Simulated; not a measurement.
Consider the following.

hypothetical Ga$_{2}$O$_{3}$ (space group P-3m1)

```yaml
crystal:
  lattice:
    - [2.99314, 0.00000, 0.00000]
    - [-1.49657, 2.59214, 0.00000]
    - [0.00000, 0.00000, 6.97424]
  atoms:
    - { symbol: Ga, position: [0.33333, 0.66667, 0.20002] }
    - { symbol: Ga, position: [0.66667, 0.33333, 0.79998] }
    - { symbol: O, position: [0.00000, 0.00000, 0.00000] }
    - { symbol: O, position: [0.33333, 0.66667, 0.69515] }
    - { symbol: O, position: [0.66667, 0.33333, 0.30485] }
```

This relaxed cell (volume V₀) is scaled evenly in all directions, its shape held. The atoms relax within the cell's symmetry.

Computed with PBEsol (plane waves to 420 eV, PAW, scalar-relativistic). k mesh 13×13×5 (Γ-centred), Fermi-Dirac smearing 0.05 eV. The energy includes the smearing's −TS. Compression counts positive. With the shape held, the modulus is that of even scaling; a crystal free to change shape is softer. Ga2O3 was placed on the given prototype; in this space group it isn't among the measured cells at hand, so it is a hypothetical phase, unless it forms under other conditions; the measured ambient cells at hand have space group No. 12 or 33 or 167. Ga2O3 was relaxed with its symmetry unable to fall. The zero of ΔE is the relaxed starting cell.

The scan covers V/V₀ from 0.940 to 1.060 in 13 points.

### Question
What bulk modulus at fixed cell shape B₀ follows from a third-order Birch-Murnaghan fit?

### Answer
115 GPa.

### Question
What is the fitted pressure derivative B₀′?

### Answer
4.0.

(A scan under strain: stresses follow from slopes of the energy per volume, elastic moduli from its curvatures.)
